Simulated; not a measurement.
Relaxed-ion elastic tensor of Si₂N₂O in space group Cmc2_1 (No. 36; Si on 8b, N on 8b, O on 4a) in GPa (Voigt order), plane-wave PAW PBEsol; density 2.78 g/cm³, 11.97 Å³ per atom.

```
      1     2     3    4     5     6
-  ----  ----  ----  ---  ----  ----
1   297  72.9  47.0  0.0   0.0   0.0
2  72.9   228  31.5  0.0   0.0   0.0
3  47.0  31.5   307  0.0   0.0   0.0
4   0.0   0.0   0.0  132   0.0   0.0
5   0.0   0.0   0.0  0.0  57.4   0.0
6   0.0   0.0   0.0  0.0   0.0  72.9
```

Is the crystal mechanically stable?

Yes: the smallest eigenvalue of C is 57.4 GPa.

Work out the Voigt, Reuss and Hill averages.

K_V = 126, K_R = 124, K_H = 125; G_V = 97.7, G_R = 87.6, G_H = 92.7 GPa.

Give Young's modulus, Poisson's ratio, Pugh's ratio and the universal anisotropy index.

E = 9KG/(3K + G) = 223 GPa; ν = 0.20; K/G = 1.35 (brittle by the Pugh limit of 1.75); A_U = 5G_V/G_R + K_V/K_R − 6 = 0.60.

Estimate the sound speeds and the Debye temperature.

v_l = √((K + 4G/3)/ρ) = 9460 m/s, v_t = √(G/ρ) = 5770 m/s, mean 6380 m/s; Θ = (h/k)(3n/4πV)^(1/3) v_m = 830 K.

How much does each axis shrink under pressure?

Linear compressibilities β_i = Σ_j S_ij (j = 1 to 3): x 2.1, y 3.3, z 2.6 per TPa.

The workflow started from a Materials Project entry (that database holds measured and hypothetical structures alike); the Crystallography Open Database files this formula in space group No. 36, but the cells were not matched. Whether it is the stable phase at ambient conditions was not checked. The cell was relaxed with PBEsol under the symmetry of its start; its stability against distortions is not shown here.

Potentials: the later of the program's two PAW sets.
